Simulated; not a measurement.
MgO in space group P6_3/mmc (No. 194; Mg on 2c, O on 2d) under volume change, LDA (plane waves, PAW), shape and atoms relaxed at each volume.

```tsv
V (Å³/atom)	E − E(relaxed) (meV/atom)	P (GPa)	gap on the k-mesh (eV)
9.709	44.7	16.19	3.99
10.029	…	…	…
10.349	4.4	4.58	3.65
10.669	0.0	-0.01	3.49
10.989	4.0	-3.95	3.34
11.310	15.4	-7.33	3.20
11.630	…	…	…
```

**Question.** What belongs in the gaps?

**Answer.** 
- 11.630, E − E(relaxed) (meV/atom): 33.0
- 11.630, P (GPa): -10.23
- 11.630, gap on the k-mesh (eV): 3.07
- 10.029, E − E(relaxed) (meV/atom): 18.8
- 10.029, P (GPa): 9.94
- 10.029, gap on the k-mesh (eV): 3.81

**Question.** What does a third-order Birch–Murnaghan fit give for V₀, B₀ and B′?

**Answer.** V₀ = 10.67 Å³/atom, B₀ = 142 GPa, B′ = 4.1.

**Question.** How does the gap respond to pressure near equilibrium?

**Answer.** dE_g/d ln V ≈ -5.1 eV, so dE_g/dP = −(dE_g/d ln V)/B₀ ≈ 36 meV/GPa (for the gap sampled on this mesh).

The first step of the workflow began from a Materials Project structure, measured or hypothetical; the Crystallography Open Database copy checked does not list it. It is not the phase usual at ambient conditions (space group No. 225). The LDA relaxation kept the symmetry of its start; phonons on a q-mesh show no instability.

Potentials: the later of the program's two PAW sets.
